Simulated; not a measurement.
RuSe$_{2}$:
```
CELL_PARAMETERS angstrom
      5.99785     0.00000     0.00000
      0.00000     5.99785     0.00000
      0.00000     0.00000     5.99785
ATOMIC_POSITIONS crystal
  Ru 0.00000 0.50000 0.50000
  Ru 0.50000 0.50000 0.00000
  Ru 0.50000 0.00000 0.50000
  Ru 0.00000 0.00000 0.00000
  Se 0.37914 0.12086 0.87914
  Se 0.62086 0.87914 0.12086
  Se 0.12086 0.87914 0.37914
  Se 0.87914 0.12086 0.62086
  Se 0.87914 0.37914 0.12086
  Se 0.12086 0.62086 0.87914
  Se 0.62086 0.62086 0.62086
  Se 0.37914 0.37914 0.37914
```

Relaxed with PBE. Special points in fractions of this cell's reciprocal vectors: Γ (0.000, 0.000, 0.000); X (0.000, 0.500, 0.000); M (0.500, 0.500, 0.000); R (0.500, 0.500, 0.500); X1 (0.500, 0.000, 0.000).

List the band energies nearest the valence-band maximum at these points for PBE in a plane-wave PAW code.

In eV from the valence-band maximum; about four levels below and three above (degenerate sets whole), none deeper than 8.9 eV; points with the same levels are listed once.

| k | below | above |
|---|---|---|
| Γ | -0.36 -0.36 -0.36 -0.35 | 0.26 1.74 1.74 1.74 |
| X | -0.21 -0.21 -0.03 -0.03 | 1.64 1.64 1.74 1.74 |
| M | -0.18 -0.18 -0.18 -0.18 | 1.88 1.88 1.88 1.88 |
| R | -0.69 -0.69 -0.69 -0.69 | 1.49 1.49 1.49 1.49 |

Space group Pa-3. The first step of the workflow began from a Materials Project structure, measured or hypothetical; the Crystallography Open Database files this formula in space group No. 205, but the cells were not matched. Whether it is the stable phase at ambient conditions was not checked. Symmetry was held in the PBE relaxation; its stability against distortions is not shown here. The run is not spin-polarised. Spin–orbit coupling is left out wherever it is not named.

Potentials: the earlier of the program's two PAW sets.
